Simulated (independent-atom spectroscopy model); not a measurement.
Simulated ion backscattering from a thin film (Rutherford cross sections with L'Ecuyer screening, mean atomic weights, no energy loss or resonances); ideal resolution, and atoms about as light as the ion give no peak. Conditions: 1.5 MeV ⁴He ions, scattering angle 165°.

Problem. Which composition gives this spectrum?

```
energy (keV)  relative intensity
         112               0.085
         647                 6.2
        1370               100.0
```

In this model the signal per atom, relative to the largest, is 0.000854 for the peak at 112, 0.0154 for the peak at 647, 1.00 for the peak at 1370.

A. Li₂Yb₃F₆
B. LiYbF₄
C. Li₂Yb₃F₄
D. Li₂Yb₃F₈

Solution. B. Assignments: 112 Li, 647 F, 1370 Yb. Intensity over signal per atom gives Li 0.085/0.000854 ≈ 100, F 6.2/0.0154 ≈ 400, Yb 100.0/1.00 ≈ 100, in the ratio 1 : 4 : 1.
